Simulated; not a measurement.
RuC (CsCl type, Pm-3m) at seven volumes, the unnamed program at the PBEsol level (PAW), scaled uniformly. One row is withheld.

| V (Å³/atom) | P (GPa) |
|---|---|
| 8.308 | 44.21 |
| 8.582 | 26.90 |
| 8.856 | 12.32 |
| 9.130 | -0.02 |
| 9.404 | ? |
| 9.678 | -19.34 |
| 9.952 | -26.73 |

Fit the shown pressures and predict the withheld one.

P = (3/2)B₀(x^(7/2) − x^(5/2))[1 + (3/4)(B′ − 4)(x − 1)] with x = (V₀/V)^(2/3). Least squares on the six rows gives V₀ = 9.129 Å³/atom, B₀ = 378 GPa, B′ = 4.58. At V = 9.404, x = 0.9804 and P = -10.48 GPa. The run itself gave -10.53 GPa.

The cell is a constructed one: a structure type filled with these elements; neither database checked (COD, Materials Project) lists it. Whether it is the stable phase at ambient conditions was not checked. The PBEsol relaxation kept the symmetry of its start. At this level the phase is dynamically unstable (imaginary phonons). The run is not spin-polarised.

Potentials: the earlier of the program's two PAW sets. The files were generated under PBE; for other functionals the program regenerates the frozen cores, and for LDA and PBEsol the local potential too.
